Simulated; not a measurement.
How far is this MgO from the hull?

The calculation used DFT PBE, scalar-relativistic, plane waves, PAW. All cells share a 420 eV cutoff and Γ-centred k meshes spaced at most about 0.3 Å⁻¹ (2π included). No spin polarisation.

The zero of energy is the elements' standard structures at the same level (O₂ as a molecule); no fitted shifts are applied.

These are static total energies at zero pressure.

The competitors are the elements and 2 reference phases of this chemical system (from databases or known types: MgO, MgO2), relaxed at the same level; other known phases may be missing.

The candidate was reached from: 4-connected net, two elements alternating.

```
Mg O
1.0
     3.11567    0.00000    0.00000
    -1.55784    2.69825    0.00000
     0.00000    0.00000    7.75001
Mg O
3 3
Direct
  0.00000 0.50000 0.16667
  0.50000 0.50000 0.83333
  0.50000 0.00000 0.50000
  0.50000 0.50000 0.33333
  0.50000 0.00000 0.00000
  0.00000 0.50000 0.66667
```

Question: Where does it stand against these competitors?

Answer: Not the lowest form: another structure of the same formula lies lower. Its formation energy is -2.470 eV/atom. The lowest competing phase at this composition is this:

```
phase      space group             source  share of atoms  ΔE_f (eV/atom)
  MgO  Fm-3m (No. 225)  Materials Project          1.0000          -2.685
```

The candidate lies 0.21 eV/atom above this phase (0.22 eV/atom from unrounded values). The candidate matches no cell in the subsets of the Crystallography Open Database and the Materials Project at hand. A phase this far over the hull is unlikely to be made.
